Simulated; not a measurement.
Input and command of a calculation (plane waves; scalar-relativistic PAW potentials unless the input names others):

```yaml
crystal:
  lattice:
    - [1.6367611023, 0.944984463, 2.8475002332]
    - [-1.6367611023, 0.944984463, 2.8475002332]
    - [0.0, -1.889968926, 2.8475002332]
  atoms:
    - { symbol: Hf, position: [0.0, 0.0, 0.0] }
    - { symbol: H, position: [0.7557781937, 0.7557781937, 0.7557781937] }
    - { symbol: H, position: [0.2442218063, 0.2442218063, 0.2442218063] }
kpoints:
  mp_grid: { grid: [18, 18, 18] }
hamiltonian:
  xc: pbe
  pseudopotentials: { kind: nc }
scf:
  occupations: { method: gaussian, width: 0.1 }
  lower_state_search: standard
output:
  forces: true
  eigenvalues: true
  stress: true
```

```bash
dft run input.yaml --threads 1 --pin off --max-ram 2560MiB --backend cpu --events-out ev --progress --plain --runs-dir out
```

Abridged log:
```
Basis set: ecut = 1143 eV, 2319 PW (Γ), exchange–correlation on 80×80×80 points (8 copies of the dense FFT grid, shifted against one another)
Bands: 18, of which v1, the nominal top of the filled ones, is band 14 counted from 1 (13 counted from 0)
Symmetry: 12 space group operations
k-points: 580 of 5832
SCF iter   1: F=—  HF=-7273.665308 eV  |F-HF|=—  |Δ(HF+E_count)|=         —  Δρ=8.50e-2  dr2=1.72e0  ethr=3.10e-3  ⟨swp⟩=4.5  Hψ=42706  notcnv=0
SCF iter   2: F=—  HF=-7273.206282 eV  |F-HF|=—  |Δ(HF+E_count)|=   4.59e-1  Δρ=4.54e-2  dr2=5.56e-1  ethr=3.10e-3  ⟨swp⟩=3.0  Hψ=19179  notcnv=0
SCF iter   3: F=—  HF=-7272.994187 eV  |F-HF|=—  |Δ(HF+E_count)|=   2.12e-1  Δρ=7.31e-3  dr2=5.98e-3  ethr=1.99e-3  ⟨swp⟩=4.0  Hψ=22918  notcnv=0  defer=9
SCF iter   4: F=—  HF=-7272.994990 eV  |F-HF|=—  |Δ(HF+E_count)|=   8.03e-4  Δρ=1.55e-3  dr2=3.25e-4  ethr=2.13e-5  ⟨swp⟩=2.0  Hψ=22653  notcnv=0
SCF iter   5: F=—  HF=-7272.995047 eV  |F-HF|=—  |Δ(HF+E_count)|=   5.67e-5  Δρ=5.43e-4  dr2=4.02e-5  ethr=1.16e-6  ⟨swp⟩=2.2  Hψ=18501  notcnv=0
SCF iter   6: F=—  HF=-7272.995034 eV  |F-HF|=—  |Δ(HF+E_count)|=   1.22e-5  Δρ=7.99e-5  dr2=1.95e-6  ethr=1.43e-7  ⟨swp⟩=2.2  Hψ=18304  notcnv=0
SCF iter   7: F=-7272.995034 eV  HF=-7272.995034 eV  |F-HF|=2.20e-9  |Δ(HF+E_count)|=   2.48e-7  Δρ=1.23e-5  dr2=3.59e-8  ethr=3.57e-10  ⟨swp⟩=5.4  Hψ=59001  notcnv=0
SCF 1 converged in 7 iterations: F = -7272.995034 eV  dr2 = 3.59e-8
SCF converged after 7 iterations
Free energy (F): -7272.995034 eV
Harris-Foulkes:  -7272.995034 eV  (|F-HF|=2.20e-9)
Internal energy: -7272.991405 eV  (E = F + TS)
E sigma→0 (E₀):  -7272.993220 eV
Entropy (-TS):   -0.003629 eV (-1.210 meV/atom)
Fermi energy:    19.111994 eV
--- Forces (eV/Å), atoms counted from 1 ---
  atom   1  Hf     0.00000000     0.00000000     0.00000000
  atom   2  H      0.00000000     0.00000000     0.00073134
  atom   3  H      0.00000000     0.00000000    -0.00073134
--- Stress (GPa, compression-positive) ---
        0.064772       0.000000       0.000000
        0.000000       0.064772       0.000000
        0.000000       0.000000       0.073837
  P = ⅓ Tr σ = 0.0678 GPa (0.678 kbar)
```

Apart from outputs, empty bands and the relaxation, which only the reference makes, the input differs from a reference run on usual settings in scf.lower_state_search: not typed → "standard"; hamiltonian.pseudopotentials: not typed → {"kind": "nc"}; basis.ecutwfc: 420 → not typed. The reference, at the same geometry, ended its own course with pressure 0.00 GPa, largest force 0.000 eV/Å, no gap on the mesh. This run converged in 7 SCF iterations with a total energy on another zero, pressure 0.07 GPa, largest force 0.001 eV/Å, no gap on the mesh.

It took 52 s on 1 thread of Arm Neoverse V2, with other jobs on the host, peak memory 0.87 GiB.